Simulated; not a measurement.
Input file for the program:

Input:
```yaml
crystal:
  lattice:
    - [3.39411, 0.0, 0.0]
    - [0.0, 3.39411, 0.0]
    - [0.0, 0.0, 3.39411]
  atoms:
    - { symbol: Pt, position: [0.0, 0.0, 0.0] }
    - { symbol: Te, position: [0.5, 0.5, 0.5] }
kpoints:
  mp_grid: { grid: [7, 7, 7] }
basis: { xc_grid: 2 }
hamiltonian:
  xc: pbesol
  pseudopotentials: { paw: { folder: ./paw }, kind: paw }
scf:
  occupations: { method: gaussian, width: 0.05 }
relax:
  f_tol: 0.02
  max_steps: 150
  cell: {}
output: { eigenvalues: true }
```

Output (shortened):

```
Pseudopotential: Pt, paw, valence charge 18
Pseudopotential: Te, paw, valence charge 16
Functional definition: PBEsol
Crystal: 2 atoms, lattice volume = 39.100 Å³
Basis set: ecut = 420 eV, 751 PW (Γ), exchange–correlation on 48×48×48 points (8 copies of the dense FFT grid, shifted against one another)
Bands: 21, of which v1, the nominal top of the filled ones, is band 17 counted from 1 (16 counted from 0)
Symmetry: 48 space group operations
Space group: Pm-3m (ITA 221), of the structure as read, at distance tolerance 3.4e-5 Å
k-points: 20 of 343
SCF iter   1: F=—  HF=-19287.050640 eV  |F-HF|=—  |Δ(HF+E_count)|=         —  Δρ=5.76e-2  dr2=1.62e0  ethr=3.10e-3  ⟨swp⟩=7.1  Hψ=2150  notcnv=0
preconditioner: auto → Kerker (q_TF=auto, 2.665 Å⁻¹)
SCF iter   2: F=—  HF=-19286.705784 eV  |F-HF|=—  |Δ(HF+E_count)|=   3.45e-1  Δρ=1.66e-2  dr2=8.01e-2  ethr=3.10e-3  ⟨swp⟩=2.0  Hψ=729  notcnv=0  defer=4
preconditioner: auto → Resta (q_TF=auto, 2.665 Å⁻¹)
SCF iter   3: F=—  HF=-19286.697661 eV  |F-HF|=—  |Δ(HF+E_count)|=   8.12e-3  Δρ=7.81e-3  dr2=1.91e-2  ethr=2.36e-4  ⟨swp⟩=2.0  Hψ=571  notcnv=0  defer=4
SCF iter   4: F=—  HF=-19286.694770 eV  |F-HF|=—  |Δ(HF+E_count)|=   2.89e-3  Δρ=8.35e-4  dr2=2.95e-4  ethr=5.61e-5  ⟨swp⟩=2.0  Hψ=637  notcnv=0  defer=4
SCF iter   5: F=—  HF=-19286.694761 eV  |F-HF|=—  |Δ(HF+E_count)|=   9.72e-6  Δρ=2.10e-4  dr2=1.92e-5  ethr=8.68e-7  ⟨swp⟩=2.6  Hψ=708  notcnv=0  defer=4
SCF iter   6: F=—  HF=-19286.694754 eV  |F-HF|=—  |Δ(HF+E_count)|=   6.26e-6  Δρ=5.59e-5  dr2=9.27e-7  ethr=5.65e-8  ⟨swp⟩=2.2  Hψ=680  notcnv=0  defer=4
SCF iter   7: F=-19286.694754 eV  HF=-19286.694754 eV  |F-HF|=2.88e-8  |Δ(HF+E_count)|=   4.53e-8  Δρ=9.30e-6  dr2=4.09e-8  ethr=2.94e-10  ⟨swp⟩=7.5  Hψ=1858  notcnv=0
SCF 1 converged in 7 iterations: F = -19286.694754 eV  dr2 = 4.09e-8
relax step   1: F+E_penalty+E_count = -19286.69475438 eV  Δ(F+E_penalty+E_count) = +0.000e0 eV  max|allowed force component| = 0.0 eV/Å  Δτ_max = 0.0000 Å  P = -0.005 GPa  Ω = 39.100 Å³  (7 SCF iters, dr2 threshold 1.00e-7 eV, accepted)
Crystal: 2 atoms, lattice volume = 39.100 Å³
iter 1 solved again at ethr=9.12e-8 eV; its pass at ethr=3.10e-3 eV (dr2=3.10e-5 eV) is discarded
SCF iter   1: F=—  HF=-19286.694751 eV  |F-HF|=—  |Δ(HF+E_count)|=         —  Δρ=9.04e-6  dr2=3.71e-8  ethr=9.12e-8  ⟨swp⟩=3.6  Hψ=3319  notcnv=0
preconditioner: auto → Resta (q_TF=auto, 2.665 Å⁻¹)
SCF iter   2: F=—  HF=-19286.694754 eV  |F-HF|=—  |Δ(HF+E_count)|=   3.22e-6  Δρ=4.34e-6  dr2=7.05e-9  ethr=1.09e-10  ⟨swp⟩=2.3  Hψ=769  notcnv=0
SCF iter   3: F=—  HF=-19286.694754 eV  |F-HF|=—  |Δ(HF+E_count)|=  5.28e-10  Δρ=1.52e-6  dr2=8.55e-10  ethr=2.07e-11  ⟨swp⟩=2.0  Hψ=679  notcnv=0
SCF iter   4: F=-19286.694754 eV  HF=-19286.694754 eV  |F-HF|=3.64e-12  |Δ(HF+E_count)|=  6.18e-11  Δρ=2.16e-7  dr2=1.16e-11  ethr=1.00e-12  ⟨swp⟩=5.9  Hψ=2158  notcnv=0
SCF 2 converged in 4 iterations: F = -19286.694754 eV  dr2 = 1.16e-11
relax step   2: F+E_penalty+E_count = -19286.69475440 eV  Δ(F+E_penalty+E_count) = -2.017e-8 eV  max|allowed force component| = 0.0 eV/Å  Δτ_max = 0.0000 Å  P = -0.005 GPa  Ω = 39.100 Å³  stress off target by 5.09e-3 GPa  SCF on the basis re-selected at this …
basis re-selected at this cell: Δ(F+E_penalty+E_count) = -2.017e-8 eV, ΔP =  0.000 GPa vs the last step
the relaxation is at rest under the 48 symmetry operations that the run kept from its start: a minimum is not shown …
SCF converged after 4 iterations
Stability not checked: this state was not tested for a lower state beside it, because too few of the mixer's solves of this state at the end of the SCF gave a …
Free energy (F): -19286.694754 eV
Harris-Foulkes:  -19286.694754 eV  (|F-HF|=3.64e-12)
Internal energy: -19286.692797 eV  (E = F + TS)
E sigma→0 (E₀):  -19286.693776 eV
Entropy (-TS):   -0.001957 eV (-0.978 meV/atom)
Fermi energy:    18.085828 eV
--- Per-component energies (eV) ---
  E_band       = -354.864459
  E_kinetic    = 773.331553
  E_local      = -2829.622989  (includes V_loc(G=0)·N_el)
  E_nonlocal   = 273.829066
  E_hartree    = 1256.320737
  E_xc         = -354.572626
  E_vxc        = -375.274104  (∫ρ·V_xc dr)
  E_paw        = -13935.964625  (= ΣΔE_a)
  E_vpaw       = -709.770666  (= ΣTr[D̂ρ^β])
  E_aug_tail   = 0.001254  (compensation charges beyond the density's cutoff)
  E_ewald      = -4470.677009
  E_core_change = 0.661842  (= ΣΔE_core)
  E_smearing   = -0.001957  (= −TS)
  E_closure    = 0.000000  (closes the sum)
  Σ components = -19286.694754   (vs F -19286.694754, Δ=0.00e0)
  [band-id]    e_kinetic+e_local+e_nonlocal+2·e_hartree+e_vxc+e_vpaw+e_augmentation_tail = -354.864412   (vs E_band -354.864459, Δ=4.66e-5)
--- Forces (eV/Å), atoms counted from 1 ---
  atom   1  Pt     0.00000000     0.00000000     0.00000000
  atom   2  Te     0.00000000     0.00000000     0.00000000
  max |Σ_I F_I| component: 0.0 eV/Å
--- Stress (GPa, compression-positive) ---
       -0.005093       0.000000       0.000000
        0.000000      -0.005093       0.000000
        0.000000       0.000000      -0.005093
  P = ⅓ Tr σ = -0.0051 GPa (-0.051 kbar)
--- Band table (eV; the first three rows and the last of 20) ---
  k-point 0: bands = ["-80.3653", "-34.5058", "-34.5058", "-34.5058", "-19.9625", "-19.9625", "-19.9220", "-19.9220", "-19.9220", "3.2095", "13.5719", "13.5719", "15.5035", "15.5035", "15.5035", "16.7303", "16.7303", "16.7303", "18.7715", "25.0995", "25.0995"]…
  k-point 1: bands = ["-80.3653", "-34.5103", "-34.5055", "-34.5055", "-19.9623", "-19.9566", "-19.9233", "-19.9233", "-19.9218", "3.4552", "13.1114", "13.6364", "14.8765", "14.8765", "15.5148", "15.5439", "17.6200", "17.6200", "20.2312", "24.7186", "26.0838"]…
  k-point 2: bands = ["-80.3651", "-34.5204", "-34.5048", "-34.5048", "-19.9618", "-19.9434", "-19.9262", "-19.9262", "-19.9214", "4.1340", "11.2256", "13.7890", "14.1671", "14.1671", "15.5403", "15.6679", "19.0974", "19.0974", "21.4738", "23.9394", "26.7972"]…
  k-point 19: bands = ["-80.3641", "-34.5245", "-34.5245", "-34.5245", "-19.9362", "-19.9358", "-19.9358", "-19.9168", "-19.9168", "7.3594", "11.2532", "11.2532", "11.8200", "16.1357", "16.1357", "16.7515", "18.5010", "18.5010", "19.6000", "20.4629", "20.4629"]
--- Relaxed structure (1 steps of the walk, 1 accepted, 1 SCFs on fresh bases) ---
  F+E_penalty+E_count = -19286.69475440 eV   max|allowed force component| = 0.0 eV/Å   (the final SCF, on the basis selected at the relaxed cell)
  cell:  # Å, volume = 39.1001 Å³
    - [3.39411, 0.0, 0.0]
    - [0.0, 3.39411, 0.0]
    - [0.0, 0.0, 3.39411]
  atoms:
    - { symbol: Pt, position: [0.0, 0.0, 0.0] }
    - { symbol: Te, position: [0.5, 0.5, 0.5] }
```

Cost: roughly 4 core-seconds on shared cores.

The start of the workflow was typed in or built on a structure type; neither database checked (COD, Materials Project) lists it. COD files the formula under space group No. 166, 194. Its standing as an ambient phase is unchecked. Symmetry was held in the PBEsol relaxation; its stability against distortions is not shown here. No spin polarisation was allowed. Spin–orbit coupling is left out wherever it is not named.

Potentials: the earlier of the program's two PAW sets. The files were generated under PBE; for other functionals the program regenerates the frozen cores, and for LDA and PBEsol the local potential too.

The program is a plane-wave DFT code.
